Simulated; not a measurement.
## How far is this ScAl₄ from the hull?

Computed with DFT PBE, scalar-relativistic, plane waves, PAW. All cells share a 420 eV cutoff and Γ-centred k meshes spaced at most about 0.3 Å⁻¹ (about 0.25 or finer for metals, 2π included). No spin polarisation.

Energies over the elements count from the elements' standard structures at the same level, with no fitted energy shifts.

These are static total energies at zero pressure.

The competitors are the elements and 5 reference phases of this chemical system (from databases or known types: Sc2Al, Sc3Al, ScAl, ScAl2, ScAl3), relaxed at the same level; other known phases may be missing.

The candidate was reached from: random cell.

Space group P6/mmm (No. 191). a = 10.644 Å, b = 10.644 Å, c = 3.178 Å, α = 90.00°, β = 90.00°, γ = 120.00°
| atom | site | symmetry | x | y | z |
| --- | --- | --- | --- | --- | --- |
| Sc | 3f | mmm | 0.5000 | 0.0000 | 0.0000 |
| Al | 6l | mm2 | 0.8604 | 0.1396 | 0.0000 |
| Al | 6m | mm2 | 0.7478 | 0.2522 | 0.5000 |

Q: Is it stable, and against what?

A: Not stable. Its formation energy is -0.007 eV/atom. The lowest competing mixture at this composition is this:

```csv
phase,space group,source,share of atoms,ΔE_f (eV/atom)
Al,-,element,0.2000,0.000
ScAl3,Pm-3m (No. 221),Materials Project,0.8000,-0.453
```

The mixture lies at -0.362 eV/atom, and the candidate lies 0.35 eV/atom above it (0.36 eV/atom from unrounded values). The candidate matches no cell in the subsets of the Crystallography Open Database and the Materials Project at hand. The margin is far too high for a likely synthesis.
